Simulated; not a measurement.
# How far is this TiP from the hull?

These are results of DFT PBE, scalar-relativistic, plane waves, PAW, not measurements. Settings: cutoff 420 eV, Γ-centred meshes spaced at most about 0.3 Å⁻¹, and about 0.25 Å⁻¹ or finer for metals (2π included), Gaussian smearing. Spin is collinear in cells that carry moments; the others ran without spin or lost their moments.

Energies over the elements count from the elements' standard structures at the same level, with no fitted energy shifts. The references include black phosphorus.

All energies are static (0 K, no zero-point motion). The reference form of P is held partly by dispersion forces, which this level lacks. Another magnetic order may lie lower.

The competitors are the elements and 6 reference phases of this chemical system (from databases or known types: Ti2P, Ti3P, Ti4P3, Ti7P4, TiP, TiP2), relaxed at the same level; other known phases may be missing.

The candidate was reached from: random cell.

```cif
data_structure
_symmetry_space_group_name_H-M 'P6/mmm'
_symmetry_Int_Tables_number 191
_cell_length_a 4.4377
_cell_length_b 4.4377
_cell_length_c 4.6389
_cell_angle_alpha 90.000
_cell_angle_beta 90.000
_cell_angle_gamma 120.000
_cell_volume 79.12
loop_
_atom_site_label
_atom_site_type_symbol
_atom_site_symmetry_multiplicity
_atom_site_Wyckoff_symbol
_atom_site_fract_x
_atom_site_fract_y
_atom_site_fract_z
_atom_site_occupancy
Ti1 Ti 2 d 0.66667 0.33333 0.50000 1
P1 P 1 b 0.00000 0.00000 0.50000 1
P2 P 1 a 0.00000 0.00000 0.00000 1
```

Question: Where does it stand against these competitors?

Answer: Not the lowest form: another structure of the same formula lies lower. Its formation energy is 0.372 eV/atom. The lowest competing phase at this composition is this:

```
phase         space group             source  share of atoms  ΔE_f (eV/atom)
  TiP  P6_3/mmc (No. 194)  Materials Project          1.0000          -1.218
```

The candidate lies 1.59 eV/atom above this phase. The candidate matches no cell in the subsets of the Crystallography Open Database and the Materials Project at hand. A phase this far over the hull is unlikely to be made. It holds P–P chains (shortest 2.32 Å). It carries parallel moments up to 0.9 μB.
